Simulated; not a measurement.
LaAl$_{2}$Si$_{2}$:
```yaml
crystal:
  lattice:
    - [4.24822, 0.00000, 0.00000]
    - [-2.12411, 3.67906, 0.00000]
    - [0.00000, 0.00000, 6.99356]
  atoms:
    - { symbol: La, position: [0.00000, 0.00000, 0.00000] }
    - { symbol: Al, position: [0.33333, 0.66667, 0.63704] }
    - { symbol: Al, position: [0.66667, 0.33333, 0.36296] }
    - { symbol: Si, position: [0.33333, 0.66667, 0.27303] }
    - { symbol: Si, position: [0.66667, 0.33333, 0.72697] }
```

Relaxed with PBE.

Problem. Map the valence electron density (e/Å³), cut off at 0.4 on the plane through (0.000, 0.000, 0.000) spanned by u = [0, 0, 1] and v = [1, -1, 0] in lattice vectors, from PBE (plane waves, PAW).

Solution. x is the fraction of u, y of v (the angle between them is 90°; rows are the nearest grid lines); atoms in the plane: La at (0.00, 0.00), Al at (0.64, 0.33), Al at (0.36, 0.67), Si at (0.27, 0.33), Si at (0.73, 0.67).
```
|999999831100000000000000001138999999|
|999999631110000000000000011136999999|
|999999521111100000000001111235999999|
|999963222222111110111122233333579999|
|986432222222222111112233444444456789|
|211111223444333333334567889887543222|
|111111233432111245667999756799854221|
|111111233321111246789997422589864321|
|111111233321111246789997311379964321|
|111111234432111246778998534689864221|
|111112235565544444556799999998643211|
|111123456788765544445678999865432111|
|111234568999876544445567887654321111|
|112346899999997655444445565532211111|
|122468986435899877642111234432111111|
|123469973113799987642111123332111111|
|123468985224799987642111123332111111|
|122458997657999766542111234332111111|
|222345788988765433333333444322111112|
|987654444444332211111222222222234689|
|999975333332221111011111222222369999|
|999999532111100000000001111125999999|
|999999631110000000000000011136999999|
|999999831100000000000000001138999999|
```
Scale: ten equal steps from 0.020 (start of '0') to 0.400 (end of '9'), in the order '0123456789'; x runs from 0.000 to 1.00, y from 0.000 (bottom) to 1.00 (top).

The density is the valence pseudo-density with augmentation charge, so density and ELF within about 1 Å of a nucleus are not all-electron values.

Space group P-3m1. The workflow started from a Materials Project entry (that database holds measured and hypothetical structures alike); the Crystallography Open Database copy checked does not list it. Its standing as an ambient phase is unchecked. The PBE relaxation kept the symmetry of its start; of distortions, only those at the zone centre were tested. Scalar-relativistic: spin–orbit coupling is off unless named, which matters more the heavier the elements.

Potentials: the later of the program's two PAW sets.
